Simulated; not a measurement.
Data:

KNbO3:
Space group R3m, hexagonal axes (No. 160); a = b = 5.658 Å, c = 6.949 Å, α = β = 90.00°, γ = 120.00°

```csv
atom,site,symmetry,x,y,z
K,3a,3m,0.0000,0.0000,0.9857
Nb,3a,3m,0.0000,0.0000,0.4963
O,9b,.m,0.1672,0.3343,0.3038
```
(The calculation used a cell of 5 atoms; values per cell refer to that cell.)

This is the PBEsol-relaxed structure.

All from the unnamed program at the PBEsol level (PAW), unless another level is named. Give the electron effective mass with spin–orbit coupling.

0.57, 0.80, 0.80 mₑ (principal values).

Predict the smallest direct gap on the standard path.

3.05 eV.

Give the band gap.

2.17 eV (indirect).

And the conduction-band minimum?

at Γ.

This is a known low-temperature phase of the composition, computed here at zero pressure and temperature. Symmetry was held in the PBEsol relaxation; of distortions, only those at the zone centre were tested. The run is not spin-polarised. Scalar-relativistic: spin–orbit coupling is off unless named, which matters more the heavier the elements.

Potentials: the later of the program's two PAW sets.
